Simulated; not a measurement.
**Property card for Cr$_{3}$GeN**

Cr$_{3}$GeN:
```cif
data_Cr3GeN
_chemical_formula_sum 'Ge1 N1 Cr3'
_space_group_name_H-M_alt 'Pm-3m'
_space_group_IT_number 221
_space_group_name_Hall '-P 4 2 3'
_cell_length_a 3.81653
_cell_length_b 3.81653
_cell_length_c 3.81653
_cell_angle_alpha 90.000
_cell_angle_beta 90.000
_cell_angle_gamma 90.000
loop_
_atom_site_label
_atom_site_type_symbol
_atom_site_symmetry_multiplicity
_atom_site_Wyckoff_symbol
_atom_site_fract_x
_atom_site_fract_y
_atom_site_fract_z
_atom_site_occupancy
Ge1 Ge 1 a 0.00000 0.00000 0.00000 1
N1 N 1 b 0.50000 0.50000 0.50000 1
Cr1 Cr 3 c 0.00000 0.50000 0.50000 1
```

Space group Pm-3m (No. 221), anti-perovskite; conventional cell a = 3.817 Å, b = 3.817 Å, c = 3.817 Å, α = 90.00°, β = 90.00°, γ = 90.00°.

Method: the unnamed program at the PBE level (PAW). Structure relaxed to zero pressure with the same functional. Other levels are named where they apply.

Cell and energy:

| Item | Result |
|---|---|
| Volume per atom | 11.12 Å³ |
| Density | 7.25 g/cm³ |
| Formation energy from the elements (no fitted shifts) | -0.20 eV/atom |

Electronic structure:

| Quantity | Value |
|---|---|
| Electronic character | metallic (no gap) |
| Density of states at the Fermi level | 0.89 states/eV per atom (mean over ±0.08 eV) |
| Gap with spin–orbit coupling | none (metallic) |

Magnetism:

| Property | Value |
|---|---|
| Magnetic order | non-magnetic (starting moments vanished) |

Mechanics:

| Property | Value |
|---|---|
| Bulk modulus (Birch–Murnaghan fit) | 2420 kbar |
| Pressure derivative B′ | 4.5 |

The cell is a constructed one: a structure type filled with these elements; neither database checked (COD, Materials Project) lists it. COD files the formula under space group No. 113. Whether it is the stable phase at ambient conditions was not checked. The PBE relaxation kept the symmetry of its start; whether a distortion lowers the energy is not shown. The workflow began spin-polarised and lost its moments. The references are the lowest solids computed at this level, not always the standard phases (solids in place of the gases). Scalar-relativistic: spin–orbit coupling is off unless named, which matters more the heavier the elements.

Potentials: the earlier of the program's two PAW sets.
